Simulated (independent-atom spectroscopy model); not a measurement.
Simulated: specular X-ray reflectivity by Parratt recursion with Névot-Croce roughness and Henke factors; no beam divergence or background; θ is the grazing angle of incidence, not 2θ. Photon energy 8047.8 eV (λ = 1.5406 Å).

Question: A film of WO₃ lies on SiC (density 3.21 g/cm³, roughness 0.31 nm). What thickness, density and surface roughness give this curve?

```csv
θ (°),log₁₀ R
0.08,-0.01
0.11,-0.02
0.14,-0.02
0.17,-0.03
0.2,-0.04
0.23,-0.05
0.26,-0.07
0.29,-0.09
0.32,-0.14
0.35,-0.44
0.38,-0.74
0.41,-1.18
0.44,-1.31
0.47,-1.31
0.5,-1.93
0.53,-1.74
0.56,-1.70
0.59,-2.23
0.62,-2.27
0.65,-2.02
0.68,-2.29
0.71,-2.84
0.74,-2.44
0.77,-2.38
0.8,-2.82
0.83,-3.10
0.86,-2.67
0.89,-2.72
0.92,-3.27
0.95,-3.29
0.98,-2.92
1.01,-3.04
1.04,-3.65
1.07,-3.50
1.1,-3.16
1.13,-3.31
1.16,-3.98
1.19,-3.71
1.22,-3.38
1.25,-3.56
1.28,-4.27
1.31,-3.93
1.34,-3.60
1.37,-3.79
1.4,-4.54
1.43,-4.16
1.46,-3.81
1.49,-3.99
1.52,-4.79
1.55,-4.39
1.58,-4.02
1.61,-4.18
1.64,-5.00
1.67,-4.64
1.7,-4.22
1.73,-4.36
1.76,-5.19
1.79,-4.90
1.82,-4.42
1.85,-4.53
```

Answer: The curve was made with thickness 35.6 nm, density 6.89 g/cm³ and roughness 0.5 nm. In a fit the fringe spacing fixes the thickness, the fringe contrast, and the critical angle where the film's is the higher one, the density, and the decay at high angle the roughness. Three successive clear minima on this grid, from 1.52° to 1.76°, give λ/(2Δsin θ) ≈ 37 nm without a refraction correction.
